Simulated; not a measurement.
Relaxed candidate structures of NiO:

A. I4₁/amd, origin choice 1 (No. 141), tI16; a = 7.456 Å, b = 7.456 Å, c = 3.451 Å, α = 90.00°, β = 90.00°, γ = 90.00°; Ni 8d (0.250, 0.000, 0.375); O 8c (0.000, 0.250, 0.125); ferromagnetic

B. P2₁3 (No. 198), cP8; a = 4.484 Å, b = 4.484 Å, c = 4.484 Å, α = 90.00°, β = 90.00°, γ = 90.00°; Ni 4a (0.754, 0.754, 0.754); O 4a (0.012, 0.012, 0.012); ferromagnetic

C. R-3m, hexagonal axes (No. 166), hR2; a = b = 2.949 Å, c = 7.194 Å, α = β = 90.00°, γ = 120.00°; close to Fm-3m at 0.1 Å; O 3b (0.000, 0.000, 0.500); Ni 3a (0.000, 0.000, 0.000); antiferromagnetic in a cell of 4 atoms

D. P4/mmm (No. 123), tP2; a = 2.715 Å, b = 2.715 Å, c = 2.848 Å, α = 90.00°, β = 90.00°, γ = 90.00°; O 1d (0.500, 0.500, 0.500); Ni 1b (0.000, 0.000, 0.500); ferromagnetic

Task: Order them by energy per atom (lowest first) at the level r2SCAN (plane waves to 500 eV, PAW, scalar-relativistic).

Result: C (reference, the lowest of the structures calculated here), B (+0.316 eV/atom), D (+0.47 eV/atom), A (+0.84 eV/atom)

Task: Give each candidate's band gap.

Result: No gap: A, D. B: 0.43 eV (no spin-orbit coupling); C: 2.41 eV (no spin-orbit coupling).

8 runs with a doubtful electronic state, a coarser numerical grid, an end not at rest or a source that can't be used are left out. Each run could gain symmetry but not lose that of its start, so entries can be saddle points. Known forms of NiO include space group No. 225. C is that rocksalt form, slightly distorted along the threefold axis by its antiferromagnetic order. A, B and D are hypothetical generated cells (placed on structure types or drawn at random). Each structure is listed in the lowest spin state found for it. Energies are at zero temperature and pressure, without zero-point motion. Spin states reached: ferromagnetic, antiferromagnetic; spin orders were not searched systematically. r2SCAN tends to overstate moments in metals. Real NiO is an antiferromagnetic insulator. No Hubbard U is applied. A magnetic insulating state can be missed without it.
